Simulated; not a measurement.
AgI (rock salt, Fm-3m), a = 5.985 Å, b = 5.985 Å, c = 5.985 Å, α = 90.00°, β = 90.00°, γ = 90.00°; the cell used has 2 atoms.

This is the PBEsol-relaxed structure.

Task: All from the unnamed program at the PBEsol level (PAW), unless another level is named. Estimate the bulk modulus (Birch–Murnaghan fit).

Result: 46.9 GPa.

Task: Next, the elastic constants (relaxed ions, GPa)?

Result: C11 = 74.0, C12 = 33.5, C44 = 10.9.

This is a known high-pressure phase of the composition, computed here at zero pressure and temperature. The PBEsol relaxation kept the symmetry of its start; whether a distortion lowers the energy is not shown. The run is not spin-polarised. Scalar-relativistic: spin–orbit coupling is off unless named, which matters more the heavier the elements.

Potentials: the earlier of the program's two PAW sets. The files were generated under PBE; for other functionals the program regenerates the frozen cores, and for LDA and PBEsol the local potential too.
